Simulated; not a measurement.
An input:

Input:
```yaml
crystal:
  lattice:
    - [0.0, 2.9133799521, 2.9133799521]
    - [2.9133799521, 0.0, 2.9133799521]
    - [2.9133799521, 2.9133799521, 0.0]
  atoms:
    - { symbol: P, position: [0.75, 0.75, 0.75] }
    - { symbol: In, position: [0.0, 0.0, 0.0] }
kpoints:
  mp_grid: { grid: [8, 8, 8] }
  band_path:
    path:
      - [[0.0, 0.0, 0.0], [0.5, 0.0, 0.5], [0.625, 0.25, 0.625]]  # Γ-X-U
      - [[0.375, 0.375, 0.75], [0.0, 0.0, 0.0], [0.5, 0.5, 0.5], [0.5, 0.25, 0.75], [0.5, 0.0, 0.5]]  # K-Γ-L-W-X
      - [VBM, CBM]
    npoints: 18
basis: { xc_grid: 2 }
hamiltonian:
  xc: lda
  pseudopotentials: { kind: paw }
scf:
  n_extra_bands: 8
  convergence: { dr2_threshold: 0.0000000001 }
  occupations: { method: fixed }
checkpoint: { write: static.run }
output:
  forces: true
  stress: true
  eigenvalues: true
  cutoff_correction: 700 eV
  dos:
    e_range: [-15.0, 12.0]
    de: 0.05
    nscf_kmesh: { grid: [12, 12, 12] }
    projected: { site_lists: { cell: [In, P] } }
```

### Question
How many symmetry operations and irreducible k-points will the run report?

### Answer
24 operations, 29 of 512 k-points.

### Question
With a cutoff of 420 eV, how many plane waves at Γ?

### Answer
941.

It took roughly 11 core-seconds on shared server cores.

Space group F-43m (zinc blende). Symmetry was held in the LDA relaxation; of distortions, only those at the zone centre were tested.

Potentials: the later of the program's two PAW sets.

The program is a plane-wave DFT code.
